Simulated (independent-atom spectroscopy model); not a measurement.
## Ion backscattering of LiMg₃

Material: LiMg₃, density 1.569 g/cm³ (from a DFT-relaxed cell). Calculated for a thin film: kinematic factor at the mean atomic weight, Rutherford cross section in the laboratory frame with L'Ecuyer screening, area = atoms × cross section. Energy loss, isotope splitting and nuclear resonances are left out, resolution is ideal, and atoms about as light as the ion give no peak.

Conditions: 1 MeV ⁴He ions, scattering angle 120°.

```
energy (keV)  assignment  relative intensity  kinematic factor  cross section (b/sr)
         134          Li                 1.3            0.1344                0.0514
         607          Mg               100.0            0.6070                  1.28
```

Task: How do the shares of the listed intensity compare with the atomic fractions?

Result: Mg: 98.7 % of the intensity, 75.0 % of the atoms; Li: 1.3 % of the intensity, 25.0 % of the atoms. The Rutherford cross section grows roughly as Z².
